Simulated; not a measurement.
A starting guess for Al:

```xyz
1
Lattice="0.0000 2.0250 2.0250 2.0250 0.0000 2.0250 2.0250 2.0250 0.0000" Properties=species:S:1:pos:R:3 pbc="T T T"
Al     0.0000     0.0000     0.0000
```

Task: What pressure does plane-wave PAW PBE+D3(BJ) find here?

Result: -4.1 GPa.

Task: Cell and atoms are relaxed under the start's symmetry. What changes?

Result: The volume shrinks by 5.2 % and the energy changes by -12 meV/atom; space group Fm-3m. Structure at the end of this first relaxation, on a 14×14×14 k-mesh:
```xyz
1
Lattice="0.0000 1.9893 1.9893 1.9893 0.0000 1.9893 1.9893 1.9893 0.0000" Properties=species:S:1:pos:R:3 pbc="T T T"
Al     0.0000     0.0000     0.0000
```

The cell was relaxed with PBE+D3(BJ) under the symmetry of its start. The pairwise dispersion correction was not fitted to metals.

Potentials: the earlier of the program's two PAW sets.
